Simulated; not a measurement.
Input:

Input:
```yaml
crystal:
  lattice:
    - [3.1104976411, 0.0, 0.0]
    - [-1.5552488206, 2.6937699756, 0.0]
    - [0.0, 0.0, 4.9383997663]
  atoms:
    - { symbol: Ta, position: [0.3333333333, 0.6666666667, 0.2543294484] }
    - { symbol: Ta, position: [0.6666666667, 0.3333333333, 0.7456705516] }
    - { symbol: C, position: [0.0, 0.0, 0.0] }
kpoints:
  mp_grid: { grid: [15, 15, 8] }
hamiltonian:
  xc: r2scan
  pseudopotentials: { kind: paw }
scf:
  occupations: { method: gaussian, width: 0.05 }
relax:
  f_tol: 0.01
  max_steps: 60
  cell: { stress_tol: 0.015 }
output: { eigenvalues: true }
```

Output (shortened):

```
Pseudopotential: Ta, paw, valence charge 13
Pseudopotential: C, paw, valence charge 4
Functional definition: r2SCAN
Crystal: 3 atoms, lattice volume = 41.379 Å³
Basis set: ecut = 500 eV, 1087 PW (Γ), exchange–correlation on 96×96×160 points (64 copies of the dense FFT grid, shifted against one another)
Bands: 19, of which v1, the nominal top of the filled ones, is band 15 counted from 1 (14 counted from 0)
Symmetry: 12 space group operations
Space group: P-3m1 (ITA 164), of the structure as read, at distance tolerance 3.5e-5 Å
k-points: 192 of 1800
SCF 1 converged in 7 iterations: F = -20142.402924 eV  dr2 = 3.35e-8
relax step   1: F+E_penalty+E_count = -20142.40292387 eV  Δ(F+E_penalty+E_count) = +0.000e0 eV  max|allowed force component| = 1.270e-1 eV/Å  Δτ_max = 0.0000 Å  P = -0.067 GPa  Ω = 41.379 Å³  (7 SCF iters, dr2 threshold 1.00e-7 eV, accepted)
Crystal: 3 atoms, lattice volume = 41.918 Å³
the search or the solves at the SCF's close seem to have found levels that the self-consistency loop had missed (the run counts 1) …
SCF 2 converged in 6 iterations: F = -20142.389251 eV  dr2 = 6.97e-8
relax step   2: F+E_penalty+E_count = -20142.38925085 eV  Δ(F+E_penalty+E_count) = +1.367e-2 eV  max|allowed force component| = 4.665e-1 eV/Å  Δτ_max = 0.0218 Å  P = -2.327 GPa  Ω = 41.918 Å³  energy of the carried Pulay correction = -2.043e-4 eV  (6 SCF …
Crystal: 3 atoms, lattice volume = 41.392 Å³
SCF 3 converged in 10 iterations: F = -20142.403458 eV  dr2 = 2.47e-13
relax step   3: F+E_penalty+E_count = -20142.40345821 eV  Δ(F+E_penalty+E_count) = -5.343e-4 eV  max|allowed force component| = 8.808e-3 eV/Å  Δτ_max = 0.0042 Å  P = +0.085 GPa  Ω = 41.392 Å³  energy of the carried Pulay correction = -5.199e-6 eV  (10 SCF iters, accepted)
Crystal: 3 atoms, lattice volume = 41.405 Å³
SCF 4 converged in 4 iterations: F = -20142.403458 eV  dr2 = 1.92e-8
relax step   4: F+E_penalty+E_count = -20142.40345850 eV  Δ(F+E_penalty+E_count) = -2.873e-7 eV  max|allowed force component| = 4.250e-4 eV/Å  Δτ_max = 0.0002 Å  P = -0.011 GPa  Ω = 41.405 Å³  energy of the carried Pulay correction = -9.869e-6 eV  (4 SCF …
Crystal: 3 atoms, lattice volume = 41.403 Å³
SCF 5 converged in 5 iterations: F = -20142.403459 eV  dr2 = 4.64e-11
relax step   5: F+E_penalty+E_count = -20142.40345938 eV  Δ(F+E_penalty+E_count) = -8.827e-7 eV  max|allowed force component| = 5.657e-5 eV/Å  Δτ_max = 0.0000 Å  P =  0.000 GPa  Ω = 41.403 Å³  energy of the carried Pulay correction = -9.174e-6 eV  (5 SCF …
Crystal: 3 atoms, lattice volume = 41.403 Å³
SCF 6 converged in 4 iterations: F = -20142.403467 eV  dr2 = 9.35e-13
relax step   6: F+E_penalty+E_count = -20142.40346725 eV  Δ(F+E_penalty+E_count) = -7.870e-6 eV  max|allowed force component| = 6.603e-5 eV/Å  Δτ_max = 0.0000 Å  P =  0.000 GPa  Ω = 41.403 Å³  stress off target by 3.26e-3 GPa  SCF on the basis re-selected at …
SCF converged after 4 iterations
Stability not checked: this state was not tested for a lower state beside it, because too few of the mixer's solves of this state at the end of the SCF gave a …
Free energy (F): -20142.403467 eV
Harris-Foulkes:  -20142.403467 eV  (|F-HF|=1.46e-11)
Internal energy: -20142.402975 eV  (E = F + TS)
E sigma→0 (E₀):  -20142.403221 eV
Entropy (-TS):   -0.000492 eV (-0.164 meV/atom)
Fermi energy:    18.506033 eV
--- Per-component energies (eV) ---
  E_band       = -220.267804
  E_kinetic    = 823.308248
  E_local      = -1185.693462  (includes V_loc(G=0)·N_el)
  E_nonlocal   = 54.686175
  E_hartree    = 410.145569
  E_xc         = -457.660607
  E_vxc        = -510.860358  (∫ρ·V_xc dr)
  E_paw        = -16946.574742  (= ΣΔE_a)
  E_vpaw       = -247.498468  (= ΣTr[D̂ρ^β])
  E_aug_tail   = 0.000162  (compensation charges beyond the density's cutoff)
  E_vtau       = 25.498769  (kinetic-family band-sum trace: ∫τ·v_τ [+ j·A + Jᵃ·Aᵃ] dr)
  E_ewald      = -2839.076984
  E_core_change = -1.537334  (= ΣΔE_core)
  E_smearing   = -0.000492  (= −TS)
  E_closure    = 0.000000  (closes the sum)
  Σ components = -20142.403467   (vs F -20142.403467, Δ=0.00e0)
--- Forces (eV/Å), atoms counted from 1 ---
  atom   1  Ta     0.00000000     0.00000000    -0.00006603
  atom   2  Ta     0.00000000     0.00000000     0.00006603
  atom   3  C      0.00000000     0.00000000     0.00000000
  max |Σ_I F_I| component: 3.70e-17 eV/Å
--- Stress (GPa, compression-positive) ---
        0.001403       0.000000       0.000000
        0.000000       0.001403       0.000000
        0.000000       0.000000      -0.003257
  P = ⅓ Tr σ = -0.0002 GPa (-0.002 kbar)
--- Band table (eV; the first three rows and the last of 192) ---
  k-point 0: bands = ["-51.3311", "-51.2575", "-17.6695", "-16.9632", "-16.9632", "-16.8493", "-16.8493", "-16.7606", "4.6163", "11.3166", "14.6646", "14.6646", "14.9896", "18.5171", "19.0217", "19.0217", "19.6785", "19.6785", "20.9427"]
  k-point 1: bands = ["-51.3283", "-51.2603", "-17.6371", "-16.9590", "-16.9590", "-16.8536", "-16.8536", "-16.7975", "4.6813", "11.1806", "14.6217", "14.6217", "15.1235", "18.3095", "18.8989", "18.8989", "19.8017", "19.8017", "21.2118"]
  k-point 2: bands = ["-51.3204", "-51.2682", "-17.5440", "-16.9471", "-16.9471", "-16.9014", "-16.8655", "-16.8655", "4.8461", "10.8573", "14.5255", "14.5255", "15.4864", "17.8326", "18.6011", "18.6011", "20.3002", "20.3002", "21.7202"]
  k-point 191: bands = ["-51.2505", "-51.2505", "-17.4868", "-17.4868", "-17.3602", "-17.3295", "-16.9199", "-16.9199", "6.5623", "12.4504", "12.4504", "14.0215", "16.7407", "17.0932", "17.0932", "19.9316", "20.9745", "20.9745", "23.7350"]
--- Relaxed structure (5 steps of the walk, 4 accepted, 1 SCFs on fresh bases) ---
  F+E_penalty+E_count = -20142.40346725 eV   max|allowed force component| = 6.603e-5 eV/Å   (the final SCF, on the basis selected at the relaxed cell)
  cell:  # Å, volume = 41.4027 Å³
    - [3.1098144533506162, 2.886109882808192e-11, 1.4739921529848575e-19]
    - [-1.5549072267003028, 2.6931783176432207, -1.136387119423186e-19]
    - [2.3401922598086355e-19, 0.0, 4.943441424451037]
  atoms:
    - { symbol: Ta, position: [0.33333333333333337, 0.6666666666666666, 0.25352151760352054] }
    - { symbol: Ta, position: [0.6666666666666665, 0.3333333333333333, 0.7464784823964794] }
    - { symbol: C, position: [0.0, 0.0, -5.795634610449096e-70] }
```

Cost: around 70 core-seconds (rough) on shared cores.

The workflow started from an entry of the Crystallography Open Database (COD, 293 K). Its standing as an ambient phase is unchecked. The r²SCAN relaxation kept the symmetry of its start; whether a distortion lowers the energy is not shown. No spin polarisation was allowed. Spin–orbit coupling is left out wherever it is not named.

Potentials: the later of the program's two PAW sets.

The program is a plane-wave DFT code.
